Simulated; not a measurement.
MgSe (rock salt), frozen-phonon scan

Starting cell, MgSe (rock salt):

```
CELL_PARAMETERS angstrom
      0.00000     5.50839     5.50839
      2.75420     2.75420     5.50839
      2.75420     2.75420     0.00000
ATOMIC_POSITIONS crystal
  Se 0.00000 0.00000 0.00000
  Se 0.50000 0.00000 0.00000
  Mg 0.00000 0.50000 0.50000
  Mg 0.50000 0.50000 0.50000
```

The atoms are displaced by Q × the pattern below (from a DFPT mode at X = (0.5, 0.5, 0.0), largest move 1; Q in Å), at fixed cell. (q is in reciprocal vectors of the primitive cell; the cell shown is doubled to hold the pattern.)

```json
[
 {"atom": "Se1", "x": "0.000", "y": "0.000", "z": "0.433"},
 {"atom": "Se2", "x": "0.000", "y": "0.000", "z": "-0.433"},
 {"atom": "Mg3", "x": "0.000", "y": "0.000", "z": "-1.000"},
 {"atom": "Mg4", "x": "0.000", "y": "0.000", "z": "1.000"}
]
```

Level of theory: PBE (plane waves to 420 eV, PAW, scalar-relativistic). k mesh 10×10×10 (Γ-centred), Fermi-Dirac smearing 0.05 eV. Energies are smeared free energies. Compression counts positive. MgSe was relaxed with its symmetry unable to fall. ΔE is measured from the undisplaced structure.

```
Q (Å)   ΔE (meV/cell)  −dE/dQ from forces (eV/Å)  P (GPa)
------  -------------  -------------------------  -------
-0.180          225.2                      2.808     2.06
-0.150          150.6                      2.183     1.42
-0.120           93.4                      1.645     0.90
-0.090           51.2                      1.175     0.50
-0.060           22.3                      0.756     0.22
-0.030            5.5                      0.370     0.05
0.000             0.0                      0.000     0.00
0.030             5.5                     -0.370     0.05
0.060            22.3                     -0.756     0.22
0.090            51.2                     -1.175     0.50
0.120            93.4                     -1.645     0.90
0.150           150.6                     -2.183     1.42
0.180           225.2                     -2.808     2.06
```

Read from the data:

```
Quantity                                                                                                              Value
-----------------------------------------------------------  --------------------------------------------------------------
Energy at Q = 0.180 Å                                                                                        225.2 meV/cell
Space group of the distorted cell                                                      P4/nmm (No. 129), lowered from Fm-3m
Symmetry of the curve                                                                         even: the same for both signs
Shape of the curve                                           a single well with its minimum at or next to zero displacement
Harmonic wavenumber from the curvature (finite differences)                                                        206 cm⁻¹
Wavenumber by perturbation theory (DFPT, on another k mesh)                                                        206 cm⁻¹
```

(A displaced cell: forces are minus the slopes of the energy, force constants its curvatures, and phonons follow from these.)
